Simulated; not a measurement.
An input:

Input:
```yaml
crystal:
  lattice:
    - [3.6299444321, 0.0, 0.0]
    - [-1.814972216, 3.1436240925, 0.0]
    - [0.0, 0.0, 17.7767044146]
  atoms:
    - { symbol: Ga, position: [0.3333333333, 0.6666666667, 0.3195135792] }
    - { symbol: Ga, position: [0.6666666667, 0.3333333333, 0.6804864208] }
    - { symbol: Ga, position: [0.6666666667, 0.3333333333, 0.8195135792] }
    - { symbol: Ga, position: [0.3333333333, 0.6666666667, 0.1804864208] }
    - { symbol: S, position: [0.3333333333, 0.6666666667, 0.8804276415] }
    - { symbol: S, position: [0.6666666667, 0.3333333333, 0.1195723585] }
    - { symbol: S, position: [0.6666666667, 0.3333333333, 0.3804276415] }
    - { symbol: S, position: [0.3333333333, 0.6666666667, 0.6195723585] }
kpoints:
  mp_grid: { grid: [9, 9, 2] }
basis: { xc_grid: 2 }
hamiltonian:
  xc: pbe
  pseudopotentials: { kind: paw }
scf:
  occupations: { method: gaussian, width: 0.01 }
relax:
  f_tol: 0.01
  max_steps: 60
  cell: { stress_tol: 0.008 }
output: { eigenvalues: true }
```

### Question
How many symmetry operations and irreducible k-points will the run report?

### Answer
24 operations, 24 of 162 k-points.

### Question
With a cutoff of 420 eV, how many plane waves at Γ?

### Answer
3923.

It took roughly 40 core-seconds on shared server cores.

Space group P6_3/mmc. The PBE relaxation kept the symmetry of its start. A crystal of weakly bound layers computed without a dispersion correction: the cell and the soft elastic constants depend strongly on that.

Potentials: the later of the program's two PAW sets.

The program is a plane-wave DFT code.
